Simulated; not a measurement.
# Computed properties of Y2SO2

Y2SO2:
```cif
data_O2SY2
_chemical_formula_sum 'Y2 S1 O2'
_space_group_name_H-M_alt 'P-3m1'
_space_group_IT_number 164
_space_group_name_Hall '-P 3 2"'
_cell_length_a 3.80512
_cell_length_b 3.80512
_cell_length_c 6.62022
_cell_angle_alpha 90.000
_cell_angle_beta 90.000
_cell_angle_gamma 120.000
loop_
_atom_site_label
_atom_site_type_symbol
_atom_site_symmetry_multiplicity
_atom_site_Wyckoff_symbol
_atom_site_fract_x
_atom_site_fract_y
_atom_site_fract_z
_atom_site_occupancy
Y1 Y 2 d 0.33333 0.66667 0.28270 1
S1 S 1 a 0.00000 0.00000 0.00000 1
O1 O 2 d 0.66667 0.33333 0.37028 1
```

Space group P-3m1 (No. 164); conventional cell a = 3.805 Å, b = 3.805 Å, c = 6.620 Å, α = 90.00°, β = 90.00°, γ = 120.00°.

Method: PBE (plane waves, PAW). Structure relaxed to zero pressure with the same functional. Other levels are named where they apply.

**Cell and energy**

```yaml
volume_per_atom: 16.60 Å³
density: 4.84 g/cm³
Formation energy from the elements (no fitted shifts): -3194 meV/atom
```

**Electronic structure**

```yaml
band_gap: 3.00 eV (indirect)
valence_band_maximum: at A
conduction_band_minimum: at K (2 equivalent valleys)
smallest_direct_gap_on_the_standard_path: 3.35 eV
```

The first step of the workflow began from a Materials Project structure, measured or hypothetical; the Crystallography Open Database copy checked does not list it. Its standing as an ambient phase is unchecked. The PBE relaxation kept the symmetry of its start; its stability against distortions is not shown here. The run is not spin-polarised. The references are the lowest solids computed at this level, not always the standard phases (solids in place of the gases). Spin–orbit coupling is left out wherever it is not named.

Potentials: the later of the program's two PAW sets.
